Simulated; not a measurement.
Input:

MgSe (rock salt)

```xyz
2
Lattice="0.0000 2.7361 2.7361 2.7361 0.0000 2.7361 2.7361 2.7361 0.0000" Properties=species:S:1:pos:R:3 pbc="T T T"
Se     0.0000     0.0000     0.0000
Mg     2.7361     2.7361     2.7361
```

In this cell atom 2 (Mg, nearest neighbour Se at 2.736 Å; its periodic images, 3.9 Å or more away, move with it) is moved by s towards the nearest neighbour, unit vector (0.000, -1.000, 0.000); all other atoms and the cell stay fixed.

Computed with r2SCAN (plane waves to 500 eV, PAW, scalar-relativistic). k mesh 8×8×8 (Γ-centred), Fermi-Dirac smearing 0.05 eV. E stands for the smeared free energy. Left out: 2 of 11 points, with atoms too close for the PAW data. MgSe was relaxed with its symmetry unable to fall. ΔE is measured from the undisplaced structure.

The scan covers s from -0.656 to 0.656 Å in 9 points.

Problem. Is this a single well or a double well?

Solution. A single well with its minimum at or next to zero displacement.

Problem. Is the energy the same for equal positive and negative displacements?

Solution. Even: the same for both signs. With its periodic images moving along, the atom's site symmetry in this cell is m-3m.

Problem. What force acts on the atom along the line at s = -0.656 Å?

Solution. 6.10 eV/Å.

Problem. What is the energy change at s = 0.656 Å?

Solution. 1208 meV/cell.

(For displaced atoms, the force is minus the slope of the energy, and its curvature is a force constant, which sets phonon frequencies.)
